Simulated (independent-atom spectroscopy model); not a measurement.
## Electron backscattering and penetration of Nb₄FeS₈

Material: Nb₄FeS₈, density 4.781 g/cm³ (from a DFT-relaxed cell). Monte Carlo simulation with 6000 electron tracks, free-atom Dirac elastic cross sections and the Joy-Luo stopping power; no straggling, secondaries or channelling.

Beam tilt 60° from the normal.

```tsv
beam (keV)	backscatter coefficient	mean exit energy / beam energy	depth holding 99 % of tracks (nm)	median deposition depth (nm)	radius holding 90 % of exits (nm)
2	0.47	0.72	43	10	28
25	0.50	0.78	2500	660	1600
50	0.50	0.78	7900	2100	5100
```

Run: 2.0 s of CPU time on 1 thread of Intel(R) Xeon(R) Processor @ 2.60GHz (shared host), peak memory 0.87 GiB.
